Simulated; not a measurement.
SnC:
```yaml
crystal:
  lattice:
    - [3.05650, 0.00000, 0.00000]
    - [0.00000, 3.05650, 0.00000]
    - [0.00000, 0.00000, 3.05650]
  atoms:
    - { symbol: Sn, position: [0.00000, 0.00000, 0.00000] }
    - { symbol: C, position: [0.50000, 0.50000, 0.50000] }
```

Relaxed with PBEsol. Special points in fractions of this cell's reciprocal vectors: Γ (0.000, 0.000, 0.000); X (0.000, 0.500, 0.000); M (0.500, 0.500, 0.000); R (0.500, 0.500, 0.500).

Q: List the band energies nearest the Fermi level at these points for DFT-PBEsol with PAW potentials.

A: In eV from the Fermi level; about four levels below and three above (degenerate sets whole), none deeper than 8.9 eV; … stands for higher levels left out; points with the same levels are listed once.

```csv
k,below,above
Γ,-1.97 -0.97 -0.97 -0.97,7.07 7.07 …
X,–,0.81 0.81 2.33
M,-8.75 -5.79 -5.79 -5.14,1.14 6.30 6.30
R,-2.27 -2.27 -2.27 -1.12,…
```

Space group Pm-3m (CsCl type). The cell is a constructed one: a structure type filled with these elements; neither database checked (COD, Materials Project) lists it. Its standing as an ambient phase is unchecked. The PBEsol relaxation kept the symmetry of its start. At this level the phase is dynamically unstable (imaginary phonons). Spin–orbit coupling is left out wherever it is not named.

Potentials: the earlier of the program's two PAW sets. The files were generated under PBE; for other functionals the program regenerates the frozen cores, and for LDA and PBEsol the local potential too.
